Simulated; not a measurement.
BeS (P6_422), relaxed with r²SCAN+D4 (plane waves, PAW): a = b = 3.437 Å, c = 7.805 Å, α = β = 90.00°, γ = 120.00°.

* **gap (eV)**: 3.15
* **ΔH_f (eV/atom)**: -0.92
* **B₀ by P(V) fit (GPa)**: 106
* **K_Hill (GPa)**: 106
* **G_Hill (GPa)**: 75.5
* **electron conductivity mass (mₑ)**: 0.39
* **Θ_D (K)**: 754

### Question
The same phase is relaxed and computed with LDA in the same code. What are the cell and these values now?

### Answer
a = b = 3.3989 Å, c = 7.6723 Å, α = β = 90.00°, γ = 120.00°.

gap (eV): 2.42
ΔH_f (eV/atom): -0.85
B₀ by P(V) fit (GPa): 110
K_Hill (GPa): 110
G_Hill (GPa): 74.1
electron conductivity mass (mₑ): 0.36
Θ_D (K): 743

Typed or built starts, not in the databases checked: BeS, P6_422 (Be on 3c, S on 3d). All cells were relaxed under the symmetry of their starts (and spin orders); stability against distortions was not tested throughout.

Potentials: the earlier of the program's two PAW sets. The files were generated under PBE; for other functionals the program regenerates the frozen cores, and for LDA and PBEsol the local potential too.

The program is a plane-wave DFT code.

Formation energies count from the lowest solids of the elements computed at the same level, not from gases.
